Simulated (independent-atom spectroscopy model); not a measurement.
## Angle-resolved photoemission from 29 nm SiO₂ on Al₂O₃

Model calculation of the angle-resolved photoelectron peak ratio of a uniform film on a substrate, with effective attenuation lengths from TPP-2M inelastic mean free paths (nominal band gaps) corrected for elastic scattering by the single-scattering albedo, Dirac-Hartree-Slater cross sections, magic-angle geometry in the dipole approximation. Angles are from the surface normal. Film SiO₂ (2.12 g/cm³) on Al₂O₃ (3.95 g/cm³), photon energy 9251.7 eV, peaks Si 1s (film) and Al 1s (substrate).

Attenuation lengths: 15.4 nm for the film peak in the film, 15.9 nm for the substrate peak in the film and 12.7 nm in the substrate.

The ratio is R = R∞·[1 − exp(−d/(L_f cos θ))]/exp(−d/(L_s cos θ)), with L_f and L_s the first two lengths and R∞ = 0.7407 the ratio of the bulk signals, which holds the third.

```tsv
emission angle (°)	film/substrate ratio
0	3.90
10	4.03
20	4.47
30	5.40
40	7.34
45	9.11
50	12.0
55	17.2
```
